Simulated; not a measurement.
Ti3Ga in space group P6_3/mmc (No. 194; Ti on 6h, Ga on 2c), PBE in a plane-wave PAW code, all energies at zero smearing, with the estimated change up to a 700 eV cutoff added, with one set of potentials and settings (totals compare only within such a set). Cell of 8 atoms (6 Ti, 2 Ga): -22566.649 eV.

```csv
element,reference phase,E (eV/atom)
Ti,"P6/mmm, 3 atoms in the cell",-2499.6763
Ga,"Cmce, 4 atoms in the cell",-3783.0259
```

Formation energy per atom, worked out: (-22566.649 − 6×(-2499.6763) − 2×(-3783.0259))/8 = -0.317 eV/atom (-31 kJ per mol of atoms), at 0 K, without zero-point energy or fitted corrections.

The first step of the workflow began from a Materials Project structure, measured or hypothetical; the Crystallography Open Database files this formula in space group No. 194, but the cells were not matched. Its standing as an ambient phase is unchecked. Symmetry was held in the PBE relaxation; its stability against distortions is not shown here. The run is not spin-polarised. The references are the lowest solids computed at this level, not always the standard phases.

Potentials: the earlier of the program's two PAW sets.
